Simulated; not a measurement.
TiCdO3 (space group R-3)

```
CELL_PARAMETERS angstrom
      2.59070     1.49574     4.86991
     -2.59070     1.49574     4.86991
      0.00000    -2.99149     4.86991
ATOMIC_POSITIONS crystal
  Ti 0.85043 0.85043 0.85043
  Ti 0.14957 0.14957 0.14957
  Cd 0.63673 0.63673 0.63673
  Cd 0.36327 0.36327 0.36327
  O  0.80193 0.43820 0.03650
  O  0.19807 0.56180 0.96350
  O  0.03650 0.80193 0.43820
  O  0.96350 0.19807 0.56180
  O  0.43820 0.03650 0.80193
  O  0.56180 0.96350 0.19807
```

The slice is a (1 -1 0 2) plane (indices of the conventional cell) through the point (0.150, 0.150, 0.150) (fractional), spanned by u = [1 0 -1] and v = [010] in vectors of this cell: u (5.18 Å) and v (5.72 Å, at 90° to u). It covers one period; positions are fractions (u, v).

Computed with LDA (plane waves to 420 eV, PAW, scalar-relativistic). k mesh 8×8×8. These are valence fields of a PAW run, semicore shells included where kept as valence: close to a nucleus they are smooth pseudo fields. TiCdO3 is run without spin polarisation. TiCdO3 was relaxed with its symmetry unable to fall.

Task: Predict the map of the electron localisation function (ELF) on the slice.

Result: 
```
|xxx742489999874100000000157xx|
|xx76327999999862000001101367x|
|776424998x8999731001233211467|
|65322799xxx999741001456642235|
|11114899xxxx99731013578875211|
|00015999xxx999730014789998631|
|10026899999998520025799999862|
|10014799999986310025899999974|
|20012578888752100014799999875|
|10001245654311000012589999864|
|00000012211001111101357887642|
|00000000000122333210124665421|
|00000000001234554321012332100|
|00000000012456666542100111000|
|00111100113567xx7653210000000|
|1234432112357xxxx754210000000|
|3466664112457xxxx754210000001|
|5788886311356xxxx654210000013|
|78999985112467xx7643110000024|
|89999996212355665432100000025|
|89999997411234444321111000036|
|89999998511122332111122100026|
|89999997521111111112444210025|
|68999987410000111235666420013|
|35788875310000012457887531001|
|12345542100000013578888631000|
|21111111000000024578887520011|
|65420000000000013567876311245|
|78752000000000002456664212577|
|xx77410012221000123444201488x|
|xxx751124555310001122100168xx|
|xxx751257887642000001000267xx|
```
Scale: ten equal steps from 0.02 (start of '0') to 0.83 (end of '9'), in the order '0123456789'. Values: electron localisation function (ELF). The map has 29 points along u (one character each, u = 0 at the left) and 32 along v (v = 0 in the bottom row). Points within 0.4 Å of a nucleus are blanked (x), as the pseudised field means little there.
